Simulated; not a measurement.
KNbO3:
```yaml
crystal:
  lattice:
    - [3.94310, 0.00000, 0.00000]
    - [0.00000, 3.94310, 0.00000]
    - [0.00000, 0.00000, 3.99328]
  atoms:
    - { symbol: Nb, position: [0.50000, 0.50000, 0.44212] }
    - { symbol: K, position: [0.00000, 0.00000, 0.93095] }
    - { symbol: O, position: [0.50000, 0.50000, 0.91188] }
    - { symbol: O, position: [0.50000, 0.00000, 0.41052] }
    - { symbol: O, position: [0.00000, 0.50000, 0.41052] }
```

Relaxed with LDA. Special points in fractions of this cell's reciprocal vectors: Γ (0.000, 0.000, 0.000); X (0.000, 0.500, 0.000); M (0.500, 0.500, 0.000); Z (0.000, 0.000, 0.500); R (0.000, 0.500, 0.500); A (0.500, 0.500, 0.500).

Question: List the band energies nearest the valence-band maximum at these points for LDA in a plane-wave PAW code.

Answer: In eV from the valence-band maximum; about four levels below and three above (degenerate sets whole), none deeper than 8.9 eV; points with the same levels are listed once.

```csv
k,below,above
Γ,-1.22 -0.86 -0.84 -0.84,1.58 2.00 2.00
X,-2.22 -1.71 -1.26 -1.02,2.12 4.38 4.45
M,-1.55 -1.55 -1.49 -0.04,4.47 4.47 5.51
Z,-2.11 -2.11 -1.70 -0.84 -0.84,1.70 4.41 4.41
R,-1.51 -1.51 -1.40 -0.14,4.42 4.44 5.44
A,-4.01 -4.01 -0.10 -0.10 0.00,5.57 5.57 5.61
```

Space group P4mm. This is a known high-temperature phase of the composition, computed here at zero pressure and temperature. The LDA relaxation kept the symmetry of its start. At this level the phase is dynamically unstable (imaginary phonons). No spin polarisation was allowed. Scalar-relativistic: spin–orbit coupling is off unless named, which matters more the heavier the elements.

Potentials: the later of the program's two PAW sets.
